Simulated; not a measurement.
**Several inputs for BaTiO3 with nitrogen replacing O**

Cell: a supercell of BaTiO3 (cubic perovskite type, Pm-3m) built from a refined structure from the COD, with all atoms left at the host's positions.

Space group P4/mmm (No. 123); a = 8.0120, c = 8.0120 Å.

```csv
site,Wyckoff,site symmetry,x,y,z
Ba1,4j,m.2m,0.2500,0.2500,0.0000
Ba5,4k,m.2m,0.2500,0.2500,0.5000
Ti9,2g,4mm,0.0000,0.0000,0.7500
Ti10,4i,2mm.,0.0000,0.5000,0.7500
Ti12,2h,4mm,0.5000,0.5000,0.7500
N,1a,4/mmm,0.0000,0.0000,0.0000
O18,2f,mmm.,0.0000,0.5000,0.0000
O20,1c,4/mmm,0.5000,0.5000,0.0000
O21,1b,4/mmm,0.0000,0.0000,0.5000
O22,2e,mmm.,0.0000,0.5000,0.5000
O24,1d,4/mmm,0.5000,0.5000,0.5000
O25,8s,.m.,0.2500,0.0000,0.7500
O26,8t,.m.,0.2500,0.5000,0.7500
```

One atom of each set is listed.

Reference run. Level of theory: DFT, PBE, plane waves and PAW, scalar-relativistic, collinear spin, 420 eV cutoff, Γ-centred 3×3×3 k-points, Fermi–Dirac smearing 0.01 eV. Start moments as typed (μB): 1 on each N, none on the rest.

It gives V_zz (10²¹ V/m²) N -5.40 (η 0.00), Ti9 -3.17 (η 0.00), O24 2.59 (η 0.00), among others. Each of these runs changes the input as listed (caps on SCF iterations aside):

A. total_charge: not typed → 1; scf.initial_density.chi_scale: not typed → 0.3
B. basis.ecutrho_ratio: not typed → 6; basis.ecutwfc: not typed → 36.7 Ry

Q: How does each run end, and how far do the gradients move?

A: 

```
run    N V_zz (η)  Ti9 V_zz (η)  O24 V_zz (η)  largest change of a gradient tensor, all atoms                                                                             note
  A  -8.72 (0.00)  -2.27 (0.00)   2.44 (0.00)                                            3.31  converged; cell charge +1 on a uniform background; absolute moment 1.2 → 2.4 μB
  B  -5.42 (0.00)  -3.17 (0.00)   2.60 (0.00)                                            0.01                                                                        converged
```

Run A moves them most, on N (V_zz from -5.40 to -8.72); against its own size the tensor moves most on Ba1 among sites above 0.3 (by 2.56, V_zz from 0.35 to 2.91).

On the reference run: The defect repeats with the cell of 40 atoms, so it feels its images: sites between two images don't show the values beside a lone defect, and zeros or small values of η there can come from the images' arrangement. O carries a gradient in the pure host already, so the values there aren't the defect's effect alone. This high-symmetry form of BaTiO3 is unstable when cold, to polar off-centring of Ti. The symmetry of the cell holds that distortion back, wholly or in part, and it would change the field gradients, the more the larger the distortion. The defect cell has no gap above 0.1 eV on its mesh, so the values can hang on the smearing and the k-mesh. Without spin–orbit coupling (the program notes it for Ba) the gradients can shift by some per cent, and by up to a factor of two, as the program warns. The neighbours have not yet relaxed around the defect (largest force 0.25 eV/Å), so a real crystal will differ.

Timing: 3 timed runs behind this (inputs of 40 atoms) needed 74 s to 2 min of wall time each, on 4 threads of Arm Neoverse V1. Launch command: `dft run input.yaml --threads 4 --pin off --max-ram 8192MiB --backend cpu --events-out ev --progress --plain --runs-dir out`. The machines were shared, so the times are rough. The program was a development build.
